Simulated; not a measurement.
The relaxed structure here is a generated cell of CdTe: the first start was made by placing the elements on the sites of a structure type, and the end was not matched to a known phase here, so it may be hypothetical. Known forms of CdTe include space group No. 216.

One stationary structure of CdTe. These are PBEsol (plane waves to 420 eV, PAW, scalar-relativistic) values and carry that method's errors.

```
CELL_PARAMETERS angstrom
      3.70071     0.00000     0.00000
      0.00000     3.70071     0.00000
      0.00000     0.00000     3.70071
ATOMIC_POSITIONS crystal
  Cd 0.00000 0.00000 0.00000
  Te 0.50000 0.50000 0.50000
```

Task: Find the space group and the Wyckoff positions (tolerance 0.01 Å).

Result: Space group Pm-3m (No. 221); a = 3.701 Å, b = 3.701 Å, c = 3.701 Å, α = 90.00°, β = 90.00°, γ = 90.00°

```
atom  site  symmetry       x       y       z
----  ----  --------  ------  ------  ------
Cd      1a      m-3m  0.0000  0.0000  0.0000
Te      1b      m-3m  0.5000  0.5000  0.5000
```

This is the CsCl type.

Task: Give the shortest distances between elements (the closest pairs, up to four, under 3.6 Å).

Result: Cd–Te 3.20 Å.

```json
{
  "volume_per_atom": "25.34 Å³",
  "band_gap": "no gap (metallic)",
  "Density of states at the Fermi level": "about 0.69 states/eV/atom (0.05 eV Fermi–Dirac broadening, 13×13×13 k-mesh)"
}
```

No spin polarisation in the result.

The run could not lower the symmetry of its start; a shaken copy of this end point relaxes with PBEsol to P6₃mc (No. 186), 0.46 eV/atom lower.
